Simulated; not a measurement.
Is this Pd₃Pt stable against decomposition?

Theory: DFT PBE, scalar-relativistic, plane waves, PAW. All cells share a 420 eV cutoff and Γ-centred k meshes spaced at most about 0.3 Å⁻¹ (about 0.25 or finer for metals, 2π included). No spin polarisation.

The zero of energy is the elements' standard structures at the same level; no fitted shifts are applied.

All energies are static (0 K, no zero-point motion). Spin–orbit coupling, which can matter for Pt, is left out.

The competitors are the elements and 2 reference phases of this chemical system (from databases or known types: PdPt, PdPt3), relaxed at the same level; other known phases may be missing.

The candidate was reached from: TaW3 type (Fm-3m).

```xyz
4
Lattice="0.0000 3.1417 3.1417 3.1417 0.0000 3.1417 3.1417 3.1417 0.0000" Properties=species:S:1:pos:R:3 pbc="T T T"
Pd    1.5708    1.5708    1.5708
Pd    4.7125    4.7125    4.7125
Pd    3.1417    3.1417    3.1417
Pt    0.0000    0.0000    0.0000
```

Question: Where does it stand against these competitors?

Answer: Not stable. Its formation energy is 0.050 eV/atom. The lowest competing mixture at this composition is this:

```json
{"phase": "Pd", "space group": "-", "source": "element", "share of atoms": "0.5000", "ΔE_f (eV/atom)": "-0.0003"}
{"phase": "PdPt", "space group": "R-3m (No. 166)", "source": "Materials Project", "share of atoms": "0.5000", "ΔE_f (eV/atom)": "-0.034"}
```

The lowest database cell of Pd (-0.0003) lies slightly below the reference, hence the non-zero entry.

The mixture lies at -0.017 eV/atom, and the candidate lies 67 meV/atom above it. The candidate matches no cell in the subsets of the Crystallography Open Database and the Materials Project at hand. Checks: imaginary modes on a 2×2×2 q mesh (to 33i cm⁻¹). So it is a saddle point, neither stable nor metastable. It has the BiF3 (D0_3) type.
